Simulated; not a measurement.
Formation energies at 0 K from PBE in a plane-wave PAW code, against the elements in the same set-up, with no fitted corrections:

| phase | ΔH_f (eV/atom) |
|---|---|
| Co3Ge2, P-6m2 (Co on 2i, Co on 1b, Ge on 1a, Ge on 1d) | -0.096 |
| Co5Ge7, I4mm (Pearson symbol tI24) | -0.194 |
| Co2Ge, P6_3/mmc (Ge on 2c, Co on 2a, Co on 2d) | -0.074 |

Question: Is Co2Ge, P6_3/mmc (Ge on 2c, Co on 2a, Co on 2d) stable against these phases and the elements?

Answer: The lowest competing mixture is 0.57 Co5Ge7 + 0.43 Co (fractions of atoms) at -0.111 eV/atom, so it lies 37 meV/atom above it and would decompose. The full set behind this holds at least three quarters of the ordered compounds of these elements in the selection from the Crystallography Open Database that was checked; others could change the result.

Spin orders computed, not proven ground states: Co3Ge2, P-6m2 (Co on 2i, Co on 1b, Ge on 1a, Ge on 1d) ferromagnetic. Built on a structure type that need not be the filed one of that space group: Co2Ge, P6_3/mmc (Ge on 2c, Co on 2a, Co on 2d). Typed or built starts, not in the databases checked: Co5Ge7, I4mm (Pearson symbol tI24). Standing as an ambient phase not checked: Co2Ge, P6_3/mmc (Ge on 2c, Co on 2a, Co on 2d); Co3Ge2, P-6m2 (Co on 2i, Co on 1b, Ge on 1a, Ge on 1d). Ended weakly ferromagnetic, with 0.34 μB per six-atom cell: Co2Ge, P6_3/mmc (Ge on 2c, Co on 2a, Co on 2d). Began spin-polarised and lost the moments: Co5Ge7, I4mm (Pearson symbol tI24). All cells were relaxed under the symmetry of their starts (and spin orders); stability against distortions was not tested throughout. Scalar-relativistic: spin–orbit coupling is off unless named, which matters more the heavier the elements.

Potentials: the later of the program's two PAW sets.

Formation energies count from the lowest solids of the elements computed at the same level, not from gases.
